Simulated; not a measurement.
## Epitaxial strain in ScSi2: moduli and critical thickness

Method: DFT PBEsol, scalar-relativistic, plane waves, PAW. (420 eV cutoff, 18×18×14 k-mesh, Gaussian smearing of 0.10 eV, no spin polarisation)

Reference structure (relaxed):

```
CELL_PARAMETERS angstrom
4.00807 0.00000 0.00000
-2.00403 3.47109 0.00000
0.00000 0.00000 3.54567
ATOMIC_POSITIONS crystal
Sc 0.00000 0.00000 0.00000
Si 0.33333 0.66667 0.50000
Si 0.66667 0.33333 0.50000
```

The a-b plane is strained alike in both directions, as on a substrate, while c and the atoms relax within the symmetry that the strain leaves. Stress is positive in compression; energies are free energies at the smearing used, per atom. In a metal the modulus and the response of c depend on the k mesh and the smearing, and in simple metals such as Al they can be off by tens of per cent.

```
strain (%) c (Å)  σ in plane (GPa)  ΔE (meV/atom)
      -3.0  3.6420              8.01          23.43
      -2.0  3.6074              5.13          10.10
      -1.0  3.5755              2.44           2.34
      +0.0  3.5457             -0.08           0.00
      +1.0  3.5235             -2.53           2.77
      +2.0  3.4994             -4.69          10.25
      +3.0  3.4747             -6.64          22.00
```

Task: Get the biaxial modulus twice, from the stresses and from the energies of the innermost pair.

Result: From stress: M = −Δσ/Δε = (2.44 − (-2.53)) / 0.020 = 248 GPa. Two in-plane directions each store σε/2, so the energy density is Mε²: M = (mean ΔE)/(V ε²) = 2.56 meV / (16.443 Å³ × 0.010²) × 0.16022 GPa Å³/meV = 249 GPa. The two agree.

Task: How well does Mε², with M from the stresses, predict the outermost points?

Result: 22.9 meV predicted against 23.4 computed at -3.0 %; 22.9 meV predicted against 22.0 computed at +3.0 %. The departures hold terms beyond second order and the noise of the energies.

Task: How does c respond, and up to what thickness can a film with 1 % or 2 % misfit stay coherent on a thick substrate?

Result: c answers with ε_c = −0.73 ε. In an isotropic solid that ratio is 2ν/(1 − ν), so ν = r/(2 + r) = 0.27. A film of thickness h stores Mε²h per area, 24.8 mJ/m² per nm at 1 %. The Matthews–Blakeslee balance for pure edge misfit dislocations, h = b/(8πf(1 + ν)) × (ln(h/b) + 1), with b taken as the in-plane vector a = 4.01 Å, solved by iteration, gives 4.2 nm at f = 1 % and 1.4 nm at 2 %. This is an isotropic estimate in which the moduli cancel; the real Burgers vector, glide system, anisotropy and slow kinetics can shift it by a factor of a few, mostly upward.

Wall time of the runs with 3 atoms in the input, where recorded: PBEsol single point, 20 s on one thread of Arm Neoverse N1; PBEsol cell relaxation (6 runs), 46 to 50 s each on one thread of Arm Neoverse V1. Launch command: `dft run input.yaml --threads 1 --pin off --max-ram 2560MiB --backend cpu --events-out ev --progress --plain --runs-dir out`. This isn't a like-for-like benchmark. The hosts were shared with other jobs. The program was a development build.
